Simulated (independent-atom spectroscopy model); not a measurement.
**X-ray reflectivity of LiNbO₃ / Rh / CdTe / GaN**

Model calculation of the specular X-ray reflectivity by Parratt recursion with Névot-Croce roughness and Henke factors; no beam divergence or background; θ is the grazing angle of incidence, not 2θ. Photon energy 17479.3 eV; layers from the top.

| layer | density (g/cm³) | thickness (nm) | roughness of its top (nm) |
| --- | --- | --- | --- |
| LiNbO₃ | 4.41 | 21.9 | 0.76 |
| Rh | 10.6 | 1.66 | 0.44 |
| CdTe | 5.54 | 28.5 | 0.2 |
| GaN | 6.15 | substrate | 0.36 |

(θ (°), log₁₀ R): (0.060, 0.00), (0.070, -0.01), (0.080, -0.01), (0.090, -0.01), (0.100, -0.01), (0.110, -0.01), (0.120, -0.02), (0.130, -0.03), (0.140, -0.11), (0.150, -1.28), (0.160, -0.43), (0.170, -0.92), (0.180, -0.79), (0.190, -1.05), (0.200, -2.11), (0.210, -2.30), (0.220, -1.83), (0.230, -1.38), (0.240, -1.26), (0.250, -1.44), (0.260, -1.87), (0.270, -2.35), (0.280, -2.65), (0.290, -2.23), (0.300, -1.87), (0.310, -1.79), (0.320, -1.90), (0.330, -2.04), (0.340, -2.16), (0.350, -2.35), (0.360, -2.55), (0.370, -2.50), (0.380, -2.39), (0.390, -2.34), (0.400, -2.29), (0.410, -2.26), (0.420, -2.34), (0.430, -2.56), (0.440, -2.86), (0.450, -3.00)

The reflectivity stays below one half from 0.15° on. Away from its ends the grid shows 5 minima deeper than 0.02 in log₁₀ R, and log₁₀ R is -3.0 at 0.45°. Above the critical angle this step would barely resolve the fastest fringes.
